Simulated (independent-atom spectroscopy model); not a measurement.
## X-ray reflectivity of Bi₂Se₃ / Si

Simulated: specular X-ray reflectivity by Parratt recursion with Névot-Croce roughness and Henke factors; no beam divergence or background; θ is the grazing angle of incidence, not 2θ. Photon energy 8047.8 eV; layers from the top.

| layer | density (g/cm³) | thickness (nm) | roughness of its top (nm) |
| --- | --- | --- | --- |
| Bi₂Se₃ | 6 | 1.79 | 0.6 |
| Si | 2.33 | substrate | 0.6 |

```
θ (°)  log₁₀ R
  0.1    -0.02
 0.15    -0.04
  0.2    -0.07
 0.25    -0.78
  0.3    -1.22
 0.35    -1.51
  0.4    -1.72
 0.45    -1.89
  0.5    -2.05
 0.55    -2.18
  0.6    -2.31
 0.65    -2.42
  0.7    -2.54
 0.75    -2.64
  0.8    -2.75
 0.85    -2.85
  0.9    -2.96
 0.95    -3.06
    1    -3.16
 1.05    -3.26
  1.1    -3.37
 1.15    -3.47
  1.2    -3.58
 1.25    -3.69
  1.3    -3.79
 1.35    -3.91
  1.4    -4.02
 1.45    -4.14
  1.5    -4.26
 1.55    -4.38
  1.6    -4.50
 1.65    -4.63
  1.7    -4.76
 1.75    -4.90
  1.8    -5.04
 1.85    -5.18
  1.9    -5.33
 1.95    -5.49
    2    -5.65
 2.05    -5.81
  2.1    -5.98
 2.15    -6.16
  2.2    -6.34
 2.25    -6.53
  2.3    -6.71
 2.35    -6.90
  2.4    -7.07
 2.45    -7.23
  2.5    -7.37
 2.55    -7.47
```

The reflectivity stays below one half from 0.25° on. Away from its ends the grid shows no minima deeper than 0.02 in log₁₀ R, and log₁₀ R is -7.5 at 2.55°.
